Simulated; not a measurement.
AlAg: course of a relaxation

The calculation used DFT PBE, scalar-relativistic, plane waves, PAW. Run with 420 eV cutoff, 18×18×10 k-mesh, Gaussian smearing of 0.10 eV, no spin polarisation.

What was changed: relaxed at 60 GPa.

Other phases may be more stable at this pressure.

Input:

```yaml
crystal:
  lattice:
    - [2.6906780004, 0.0, 0.0]
    - [-1.3453390002, 2.3301955017, 0.0]
    - [0.0, 0.0, 4.0877641691]
  atoms:
    - { symbol: Al, position: [0.0, 0.0, 0.5] }
    - { symbol: Ag, position: [0.6666666667, 0.3333333333, 0.0] }
basis:
  ecutwfc: 420
kpoints:
  mp_grid: { grid: [18, 18, 10] }
hamiltonian:
  xc: pbe
scf:
  occupations: { method: gaussian, width: 0.1 }
output:
  forces: true
  stress: true
  eigenvalues: true
relax:
  adjacent_minimum: "off"
  f_tol: 0.008
  max_steps: 50
  cell: { stress_tol: 0.08, p_target: 60.0 }
```

F is the free energy. Steps run on the plane waves of an earlier cell, but the last one, and at times one on the way, on a freshly chosen basis, so a repeated geometry can differ a little in energy. The relaxation lowers the enthalpy F + PV at the target pressure, so F itself can rise.

Steps:

| step | F − F(1) (eV) | largest force component (eV/Å) | V (Å³/atom) | P (GPa) |
| --- | --- | --- | --- | --- |
| 1 | 0.0000 | 0.000 | 12.815 | 51.37 |
| 2 | 0.4026 | 0.000 | 12.263 | 66.20 |
| 3 | 0.2244 | 0.000 | 12.490 | 59.74 |
| 4 | 0.2306 | 0.000 | 12.482 | 59.97 |
| 5 | 0.2314 | 0.000 | 12.481 | 60.00 |
| 6 | 0.2318 | 0.000 | 12.481 | 60.00 |

Relaxed structure:

```
CELL_PARAMETERS angstrom
2.66397 0.00000 0.00000
-1.33199 2.30707 0.00000
0.00000 0.00000 4.06136
ATOMIC_POSITIONS crystal
Al 0.00000 0.00000 0.50000
Ag 0.66667 0.33333 0.00000
```

The structure is hexagonal, space group P-6m2 (No. 187). The conventional cell has a = 2.664 Å, b = 2.664 Å, c = 4.061 Å, α = 90.00°, β = 90.00°, γ = 120.00°. Al (site symmetry -6m2) is surrounded by 6 Ag at 2.55 Å and 6 Al at 2.66 Å. Ag (site symmetry -6m2) has 6 Al at 2.55 Å and 6 Ag at 2.66 Å as nearest neighbours.

The run converged. The run took of the order of 30 core-seconds.